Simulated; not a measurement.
SiMo₃, one structure, two calculations

Cell: an entry of the Crystallography Open Database (COD), whose atoms a relaxation with PBE at fixed cell left in place.

```cif
data_SiMo3
_symmetry_space_group_name_H-M 'Pm-3n'
_symmetry_Int_Tables_number 223
_cell_length_a 4.8930
_cell_length_b 4.8930
_cell_length_c 4.8930
_cell_angle_alpha 90.000
_cell_angle_beta 90.000
_cell_angle_gamma 90.000
loop_
_atom_site_label
_atom_site_type_symbol
_atom_site_symmetry_multiplicity
_atom_site_Wyckoff_symbol
_atom_site_fract_x
_atom_site_fract_y
_atom_site_fract_z
Si Si 2 a 0.0000 0.0000 0.0000
Mo Mo 6 c 0.2500 0.0000 0.5000
```

One atom of each set is listed.

First run. Method: Kohn–Sham DFT, PBE, plane waves and PAW, scalar-relativistic, 420 eV cutoff, Γ-centred 10×10×10 k-points, Fermi–Dirac smearing 0.05 eV.

```csv
site,V_zz (10²¹ V/m²),η
Mo,3.91,0.00
```

Second run. The same atoms and settings, except that the functional is LDA.

(1) What does the second run give?

## Answers

(1) 

| site | V_zz | η | change of V_zz |
| --- | --- | --- | --- |
| Mo | 3.40 | 0.00 | -0.51 |

The largest change of V_zz is on Mo, from 3.91 to 3.40. In per cent, |V_zz| changes by -13 on Mo (all sites that start above 2). Sites without a gradient aren't listed.

The run finds no gap above 0.1 eV (a metal, or nearly one), so the gradients can move by 10 % or more with the k-mesh. Without spin–orbit coupling (the program notes it for Mo) the gradients can shift by some per cent, and by up to a factor of two, as the program warns.
For the second run: At this cell the LDA pressure is -9 GPa, so with LDA the cell would shrink if it were relaxed.

Of two timed runs behind this (inputs of 8 atoms), the shorter took 14 s of wall time and the longer 15 s, on one thread of Intel Xeon 6975P-C (Granite Rapids). Launch command: `dft run input.yaml --threads 1 --pin off --max-ram 3072MiB --backend cpu --events-out ev --progress --plain --runs-dir out`. The hosts were shared, so the times are rough. The program was a development build.
